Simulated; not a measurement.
MoIr in space group Pmma (No. 51; Mo on 2e, Ir on 2f), r²SCAN in a plane-wave PAW code, all energies at zero smearing, with the estimated change up to a 700 eV cutoff added, with one set of potentials and settings (totals compare only within such a set). Cell of 4 atoms (2 Mo, 2 Ir): -33834.010 eV.

```json
[
 {"element": "Mo", "reference phase": "Im-3m, 1 atoms in the cell", "E (eV/atom)": "-4967.5975"},
 {"element": "Ir", "reference phase": "Fm-3m, 1 atoms in the cell", "E (eV/atom)": "-11948.7272"}
]
```

Formation energy per atom, worked out: (-33834.010 − 2×(-4967.5975) − 2×(-11948.7272))/4 = -0.340 eV/atom (-33 kJ per mol of atoms), at 0 K, without zero-point energy or fitted corrections.

The workflow started from a Materials Project entry (that database holds measured and hypothetical structures alike); the Crystallography Open Database files this formula in space group No. 51, but the cells were not matched. Its standing as an ambient phase is unchecked. The cell was relaxed with r²SCAN under the symmetry of its start; whether a distortion lowers the energy is not shown. The run is not spin-polarised. The references are the lowest solids computed at this level, not always the standard phases. Spin–orbit coupling is left out wherever it is not named.

Potentials: the later of the program's two PAW sets.
